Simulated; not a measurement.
YThN2

Computed with an electronic-structure code (plane waves, PAW, 420 eV cutoff): LDA, scalar-relativistic, no spin polarisation, Γ-centred 10×10×6 mesh, 0.05 eV Gaussian smearing; PAW files: the program's generated set soft_2.

```cif
data_structure
_symmetry_space_group_name_H-M 'P 1'
_symmetry_Int_Tables_number 1
_cell_length_a 3.5332
_cell_length_b 3.5332
_cell_length_c 4.9479
_cell_angle_alpha 90.000
_cell_angle_beta 90.000
_cell_angle_gamma 90.000
_cell_volume 61.77
loop_
_atom_site_label
_atom_site_type_symbol
_atom_site_fract_x
_atom_site_fract_y
_atom_site_fract_z
_atom_site_occupancy
N1 N 0.00000 0.00000 0.50000 1
N2 N 0.50000 0.50000 0.00000 1
Th1 Th 0.50000 0.50000 0.50000 1
Y1 Y 0.00000 0.00000 0.00000 1
```

The chain of runs began from a structure of the Materials Project database, expanded in volume; all values here are this work's own. Such entries can be computed or ordered models and not known phases.

Cell and atoms are those of this level's equilibrium.

* Space group: P4/mmm (No. 123)
* Volume: 15.44 Å³/atom

(1) What does LDA give for the formation energy from the elements (0 K, uncorrected)?

(2) What does LDA give for the band gap?

(3) Estimate the f electrons (orthogonalised atomic orbitals) at this level of theory (LDA).

Answers:

(1) -1.93 eV/atom.

(2) zero (metallic).

(3) Th 0.70.

With 33 valence electrons in the calculation's cell and no magnetic order, the bands, two electrons each, can't all be full or empty: band theory demands a metal. (Only strong correlation, outside this picture, could make a Mott insulator of it.) A formal count (N³⁻, Th⁴⁺, Y³⁺) leaves 1 electron a formula unit beyond the anions' closed shells. It goes into the bands above the anion p states, which fits the metal found.

Scalar-relativistic only: spin–orbit splittings of the heavy atoms' levels are missing. Spin polarisation wasn't tried.

The LDA single point behind this (4 atoms in its input) took 12 s of wall time on 4 threads (processor not recorded). Launch command: `dft run input.yaml --threads 4 --pin off --max-ram 4096MiB --backend cpu --events-out ev --progress --plain --runs-dir out`. The program was a development build.
